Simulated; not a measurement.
Al₂O₃:
```xyz
10
Lattice="2.3867 1.3779 4.3375 -2.3867 1.3779 4.3375 0.0000 -2.7559 4.3375" Properties=species:S:1:pos:R:3 pbc="T T T"
Al     0.0000     0.0000     1.9251
Al     0.0000     0.0000    11.0875
Al     0.0000     0.0000     4.5812
Al     0.0000     0.0000     8.4314
O      0.9268     1.3779     7.5907
O     -0.9268    -1.3779     5.4219
O     -1.6568     0.1137     7.5907
O      1.6568    -0.1137     5.4219
O      0.7299    -1.4916     7.5907
O     -0.7299     1.4916     5.4219
```

Cartesian axes are those of the cell as given.

### Question
Give the high-frequency dielectric tensor and the Born effective charge tensors of the independent atoms from DFPT, the unnamed program at the PBEsol level (PAW).

### Answer

ε∞:
```
3.30  0.00  0.00
0.00  3.30  0.00
0.00  0.00  3.26
```
Z* of atom 1 (Al), rows: field, columns: displacement, in e:
```
 2.98  -0.03   0.00
 0.03   2.98   0.00
 0.00   0.00   2.95
```
Z* of atom 5 (O), rows: field, columns: displacement, in e:
```
-2.09   0.00   0.00
 0.00  -1.88   0.27
 0.00   0.36  -1.96
```

Space group R-3c (corundum). The PBEsol relaxation kept the symmetry of its start.

Potentials: the earlier of the program's two PAW sets. The files were generated under PBE; for other functionals the program regenerates the frozen cores, and for LDA and PBEsol the local potential too.
